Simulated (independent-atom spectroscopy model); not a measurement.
X-ray reflectivity of SiC / Al₂O₃

Simulated: specular X-ray reflectivity by Parratt recursion with Névot-Croce roughness and Henke factors; no beam divergence or background; θ is the grazing angle of incidence, not 2θ. Photon energy 17479.3 eV; layers from the top.

```tsv
layer	density (g/cm³)	thickness (nm)	roughness of its top (nm)
SiC	3.12	20.3	0.18
Al₂O₃	3.95	substrate	0.17
```

(θ (°), log₁₀ R): (0.070, 0.00), (0.090, 0.00), (0.110, -0.01), (0.130, -0.12), (0.150, -0.93), (0.170, -1.47), (0.190, -2.19), (0.210, -2.03), (0.230, -2.02), (0.250, -2.31), (0.270, -2.80), (0.290, -2.83), (0.310, -2.67), (0.330, -2.76), (0.350, -3.09), (0.370, -3.42), (0.390, -3.28), (0.410, -3.17), (0.430, -3.29), (0.450, -3.62), (0.470, -3.84), (0.490, -3.65), (0.510, -3.57), (0.530, -3.70), (0.550, -4.04), (0.570, -4.18), (0.590, -3.97), (0.610, -3.90), (0.630, -4.05), (0.650, -4.37), (0.670, -4.46), (0.690, -4.24), (0.710, -4.18), (0.730, -4.34), (0.750, -4.66), (0.770, -4.71), (0.790, -4.49), (0.810, -4.43), (0.830, -4.60), (0.850, -4.91), (0.870, -4.93), (0.890, -4.71), (0.910, -4.66), (0.930, -4.83), (0.950, -5.14), (0.970, -5.14), (0.990, -4.92), (1.010, -4.87), (1.030, -5.04), (1.050, -5.35), (1.070, -5.33), (1.090, -5.11), (1.110, -5.06), (1.130, -5.24), (1.150, -5.54), (1.170, -5.51), (1.190, -5.29), (1.210, -5.25), (1.230, -5.42), (1.250, -5.73)

The reflectivity stays below one half from 0.15° on. Away from its ends the grid shows 11 minima deeper than 0.02 in log₁₀ R, and log₁₀ R is -5.7 at 1.25°.
